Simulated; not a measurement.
Free-standing sheets of C3H, diamond (111) sheet of 3 bilayers layer and SnH, capped honeycomb (chair)-type layer are relaxed with the unnamed program at the PBE level (PAW). Aligned at the vacuum level, what band offsets and what type of junction result?

C3H: VBM -3.84, CBM -0.96 eV; SnH: VBM -5.01, CBM -4.58 eV. Valence offset 1.17 eV (C3H higher), conduction offset 3.62 eV (SnH lower): type III (broken gap).

Mismatch of the primitive lattice constants: 2.529 against 4.717 Å, 46.4 %.

Natural alignment of Kohn–Sham levels: no interface dipole, strain or quasiparticle shift.

All cells were relaxed under the symmetry of their starts (and spin orders); stability against distortions was not tested throughout. Spin–orbit coupling is left out wherever it is not named. Constructed layers (a layer type filled with these elements): C3H, diamond (111) sheet of 3 bilayers layer; SnH, capped honeycomb (chair)-type layer.

Potentials: the later of the program's two PAW sets.
